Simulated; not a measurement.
# Profile along the Y–N line in YN (rock salt)

YN (rock salt)

Space group Fm-3m (No. 225); a = b = c = 4.8562 Å, α = β = γ = 90.00°

| atom | site | symmetry | x | y | z |
|---|---|---|---|---|---|
| Y | 4a | m-3m | 0.0000 | 0.0000 | 0.0000 |
| N | 4b | m-3m | 0.5000 | 0.5000 | 0.5000 |
(The calculation used a cell of 2 atoms; values per cell refer to that cell.)

Fields along a shortest Y–N line of a {110} plane (2.43 Å), from Y to N, interpolated on the slice's grid (step about 0.2 Å). Level of theory: PBEsol (plane waves to 420 eV, PAW, scalar-relativistic). k mesh 12×12×12. Near the nuclei the fields are pseudised (PAW); where an atom keeps semicore shells as valence, they peak there. The relaxation of YN began in P3_121 and ended in this group. YN is run without spin polarisation. YN was relaxed with its symmetry unable to fall.

```
distance from Y (Å)  valence electron density (e/Å³)  electron localisation function
-------------------  -------------------------------  ------------------------------
0.00                                            3.11                               x
0.12                                            3.29                               x
0.24                                            3.62                               x
0.36                                            3.70                               x
0.49                                            3.37                               x
0.61                                            2.64                            0.86
0.73                                            1.81                            0.85
0.85                                            1.12                            0.70
0.97                                            0.67                            0.43
1.09                                            0.44                            0.21
1.22                                            0.36                            0.16
1.34                                            0.37                            0.29
1.46                                            0.47                            0.52
1.58                                            0.67                            0.72
1.70                                            1.01                            0.82
1.82                                            1.55                            0.81
1.94                                            2.31                               x
2.07                                            3.07                               x
2.19                                            3.49                               x
2.31                                            3.54                               x
2.43                                            3.48                               x
```

x: too close to a nucleus for the ELF to mean much.

Density on the Y–N line (2.43 Å) at its density minimum, 1.3 Å from Y: 0.35 e/Å³. ELF at that point: 0.2.
